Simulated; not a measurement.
SnO2 (rutile, P4_2/mnm, but with a very slight orthorhombic distortion to Pnnm in the cells at 10.791, 11.147 and 11.859 Å³/atom) at seven volumes, the unnamed program at the LDA level (PAW), shape and atoms relaxed at each. One row is withheld.

```
V (Å³/atom)  P (GPa)  gap on the k-mesh (eV)
-----------  -------  ----------------------
10.791         24.36                    2.27
11.147         14.75                    1.87
11.503          6.71                    1.50
11.859         -0.01                    1.16
12.214         -5.58                    0.86
12.570        -10.13                    0.59
12.926             ?                       ?
```

Problem. Fit the shown pressures and predict the withheld one.

Solution. P = (3/2)B₀(x^(7/2) − x^(5/2))[1 + (3/4)(B′ − 4)(x − 1)] with x = (V₀/V)^(2/3). Least squares on the six rows gives V₀ = 11.860 Å³/atom, B₀ = 203 GPa, B′ = 5.12. At V = 12.926, x = 0.9442 and P = -14.02 GPa. The run itself gave -13.78 GPa.

Problem. Do the same for the gap.

Solution. A parabola in y = ln(V/V₀) gives E_g = 1.16 + (-10.6)y + (12)y² eV; at y = 0.0861 that is 0.34 eV. The run gave 0.36 eV.

The LDA relaxation kept the symmetry of its start; of distortions, only those at the zone centre were tested. Scalar-relativistic: spin–orbit coupling is off unless named, which matters more the heavier the elements.

Potentials: the later of the program's two PAW sets.
